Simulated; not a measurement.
**Calculated 51V NMR of the central transition for Li2VO3F**

Cell: a Materials Project structure (computed, not necessarily an observed phase).

```
Li V O F
1.0
     4.01666   -4.14914    0.00000
     4.01666    4.14914    0.00000
    -3.83165    0.00000    8.47167
Li V O F
8 4 12 4
Direct
  0.68679 0.45547 0.63428
  0.42734 0.19827 0.13393
  0.69084 0.94903 0.64016
  0.45547 0.68679 0.13428
  0.19827 0.42734 0.63393
  0.94903 0.69084 0.14016
  0.55383 0.33510 0.87503
  0.33510 0.55383 0.37503
  0.80704 0.11885 0.38668
  0.11885 0.80704 0.88668
  0.88533 0.17211 0.09867
  0.17211 0.88533 0.59867
  0.16343 0.93439 0.09623
  0.58518 0.30342 0.38298
  0.93439 0.16343 0.59623
  0.95615 0.71002 0.64792
  0.70089 0.40394 0.10776
  0.71002 0.95615 0.14791
  0.28085 0.03662 0.85218
  0.30342 0.58518 0.88298
  0.03662 0.28085 0.35218
  0.06013 0.82429 0.39791
  0.40394 0.70089 0.60776
  0.82429 0.06013 0.89791
  0.18426 0.43099 0.14488
  0.57732 0.82290 0.36421
  0.43099 0.18426 0.64488
  0.82290 0.57732 0.86421
```

Atom numbers follow the list; atoms alike are taken as one site, whose name carries the number of the first.

All values are calculated (DFT, r2SCAN, plane waves and PAW, scalar-relativistic, 500 eV cutoff, Γ-centred 4×4×3 k-points, Fermi–Dirac smearing 0.02 eV), not measured.

51V has I = 7/2 and Q = -52.00 mb (Pyykkö 2018); at 21.1 T its Larmor frequency is ν₀ = 236.6 MHz. Only the quadrupole interaction is simulated: positions count from each site's isotropic chemical shift, and J coupling is left out, as are shift anisotropy and dipolar coupling, which fast spinning averages.

Task: Give C_Q, η, the quadrupolar product P_Q = |C_Q|(1 + η²/3)^½, the second-order isotropic shift and the breadth of the pattern (fast magic-angle spinning) for each V site.

Result: 

```
site                                            first shell  C_Q (MHz)     η  P_Q (MHz)  δ_QIS (ppm)  breadth (kHz)
  V9  4 O at 1.69–2.05 Å, 1 F at 2.05 Å; also 1 O at 2.28 Å      -4.50  0.45       4.65       -0.985          0.540
 V11                      5 O at 1.72–2.16 Å, 1 F at 2.11 Å      -6.39  0.67       6.85        -2.14           1.17
```

δ_QIS = −(ν_Q²/30ν₀²)[I(I+1) − 3/4](1 + η²/3) × 10⁶ ppm with ν_Q = 3|C_Q|/[2I(2I−1)]; it falls as 1/B₀² in ppm, and the breadth as 1/B₀ in kHz.

At this cell the r2SCAN pressure is -8 GPa, so with r2SCAN the cell would shrink if it were relaxed. The entry's cell may itself be off. The largest force is 1.3 eV/Å, so the atoms aren't at the calculated equilibrium and relaxing them would move these values.

Hardware: 1 thread of Arm Neoverse V1 (aarch64; 8 cores open to the job, memory cap 2.5 GiB, no GPU), a shared host with a load of 0.6 a core. Wall time 4.6 min, CPU time 4.6 min, peak memory 1.3 GiB.
